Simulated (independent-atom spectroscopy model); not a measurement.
Calculated: specular X-ray reflectivity by Parratt recursion with Névot-Croce roughness and Henke factors; no beam divergence or background; θ is the grazing angle of incidence, not 2θ. Photon energy 8047.8 eV (λ = 1.5406 Å).

Question: A film of WS₂ lies on Si (density 2.33 g/cm³, roughness 0.87 nm). What thickness, density and surface roughness give this curve?

(θ (°), log₁₀ R): (0.100, -0.02), (0.150, -0.03), (0.200, -0.05), (0.250, -0.08), (0.300, -0.17), (0.350, -0.36), (0.400, -0.81), (0.450, -1.73), (0.500, -2.08), (0.550, -1.77), (0.600, -1.83), (0.650, -2.14), (0.700, -2.71), (0.750, -3.34), (0.800, -3.00), (0.850, -2.82), (0.900, -2.88), (0.950, -3.14), (1.000, -3.63), (1.050, -4.20), (1.100, -3.98), (1.150, -3.76), (1.200, -3.77), (1.250, -3.96), (1.300, -4.34), (1.350, -4.87), (1.400, -4.96), (1.450, -4.72), (1.500, -4.66), (1.550, -4.77), (1.600, -5.05), (1.650, -5.49), (1.700, -5.83), (1.750, -5.71), (1.800, -5.60), (1.850, -5.65), (1.900, -5.85), (1.950, -6.19), (2.000, -6.58), (2.050, -6.70)

Answer: The curve was made with thickness 13.3 nm, density 6.68 g/cm³ and roughness 0.77 nm. In a fit the fringe spacing fixes the thickness, the fringe contrast, and the critical angle where the film's is the higher one, the density, and the decay at high angle the roughness. Three successive clear minima on this grid, from 1.05° to 1.7°, give λ/(2Δsin θ) ≈ 14 nm without a refraction correction.
